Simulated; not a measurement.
**MgS5: competing structures**

All numbers below come from DFT PBE, scalar-relativistic, plane waves, PAW. All cells share a 420 eV cutoff and Γ-centred k meshes spaced at most about 0.3 Å⁻¹ (about 0.25 or finer for metals, 2π included). No spin polarisation.

The zero of energy is the elements' standard structures at the same level; no fitted shifts are applied.

All energies are static (0 K, no zero-point motion). Larger cells and other orderings weren't all tried, so the list isn't exhaustive. No dispersion correction is applied, so the spacing and binding between layers, chains or molecules are poorly described (P6/mmm at 20.3 Å³/atom, P-62m at 22.6 Å³/atom, P-6m2, P6/mmm at 29.4 Å³/atom), and this can change margins and order among such cells. The reference form of S is held partly by dispersion forces, which this level lacks.

Invented guesses were relaxed alike, and ends that match in structure were merged. ΔE counts from the first row. Coordination counts S atoms around Mg (those within 1.25 times the shortest such distance or 1.15 times the sum of covalent radii, 1.27 where that leaves under three; the shortest distance is added where it exceeds 1.18 times the sum of covalent radii). The ends were matched against large subsets of the Crystallography Open Database and the Materials Project, so a missing match doesn't prove that a structure is unreported.

| # | reached from | type and space group | atoms | Å³/atom | coordination | ΔE (meV/atom) | gap on mesh (eV) | in databases |
| --- | --- | --- | --- | --- | --- | --- | --- | --- |
| 1 | BaSn5 type (P6/mmm) | P6/mmm (No. 191) | 6 | 20.3 | Mg 2 | 0 | 0.00 | no match |
| 2 | Mg5Zn type (P-62m) | P-62m (No. 189) | 6 | 22.6 | Mg 6 | 231 | 0.00 | no match |
| 3 | MgIn5 type (P-62m) | P-62m (No. 189) | 6 | 18.0 | Mg 6 | 273 | 0.00 | no match |
| 4 | Mg5Cd type (P-6m2) | P-6m2 (No. 187) | 6 | 20.8 | Mg 6 | 285 | 0.00 | no match |
| 5 | YCu5 type (P6/mmm) | P6/mmm (No. 191) | 6 | 20.5 | Mg 18 from 3.7 Å | 524 | 0.00 | no match |
| 6 | HoCu5 type (F-43m) | F-43m (No. 216) | 6 | 17.4 | Mg 16 from 3.1 Å | 637 | 0.00 | no match |
| 7 | random cell | P6/mmm (No. 191) | 6 | 29.4 | Mg 2 | 678 | 0.00 | no match |

The lowest: Space group P6/mmm (No. 191), hexagonal, a = 5.339 Å, c = 4.930 Å. Mg is surrounded by 2 S at 2.47 Å and 12 S at 3.23 Å; around S on a site of symmetry 3m lie 1 S at 1.94 Å, 4 S at 2.99–3.08 Å and 3 Mg at 3.23 Å; S on a site of symmetry 6/mmm has 2 Mg at 2.47 Å. Its energy over the elements is +0.04 eV/atom. It can't be a ground state, since the elements alone are lower. An observed structure of this formula, if there is one, may be missing.

```cif
data_structure
_symmetry_space_group_name_H-M 'P6/mmm'
_symmetry_Int_Tables_number 191
_cell_length_a 5.3387
_cell_length_b 5.3387
_cell_length_c 4.9305
_cell_angle_alpha 90.000
_cell_angle_beta 90.000
_cell_angle_gamma 120.000
_cell_volume 121.70
loop_
_atom_site_label
_atom_site_type_symbol
_atom_site_symmetry_multiplicity
_atom_site_Wyckoff_symbol
_atom_site_fract_x
_atom_site_fract_y
_atom_site_fract_z
_atom_site_occupancy
Mg1 Mg 1 b 0.00000 0.00000 0.50000 1
S1 S 4 h 0.66667 0.33333 0.69686 1
S2 S 1 a 0.00000 0.00000 0.00000 1
```

The second: Space group P-62m (No. 189), hexagonal, a = 4.671 Å, c = 7.185 Å. Around Mg lie 6 S at 2.70 Å; S on a site of symmetry m2m is surrounded by 2 S at 2.12 Å; S on a site of symmetry -6 has 3 Mg at 2.70 Å and 3 S at 2.70 Å. Counting S atoms around Mg, the first has Mg 2 and the second has Mg 6. The first holds S–S pairs (shortest 1.94 Å); the second holds S–S units of three or more atoms (shortest 2.12 Å). Cells relaxed within their symmetry can be saddle points.

```cif
data_structure
_symmetry_space_group_name_H-M 'P 1'
_symmetry_Int_Tables_number 1
_cell_length_a 4.6715
_cell_length_b 4.6715
_cell_length_c 7.1845
_cell_angle_alpha 90.000
_cell_angle_beta 90.000
_cell_angle_gamma 120.000
_cell_volume 135.78
loop_
_atom_site_label
_atom_site_type_symbol
_atom_site_fract_x
_atom_site_fract_y
_atom_site_fract_z
_atom_site_occupancy
Mg1 Mg 0.00000 0.00000 0.00000 1
S1 S 0.00000 0.73846 0.50000 1
S2 S 0.73846 0.00000 0.50000 1
S3 S 0.26154 0.26154 0.50000 1
S4 S 0.66667 0.33333 0.00000 1
S5 S 0.33333 0.66667 0.00000 1
```

Some types were kept out of the candidates beforehand, so the set may lack a known form.
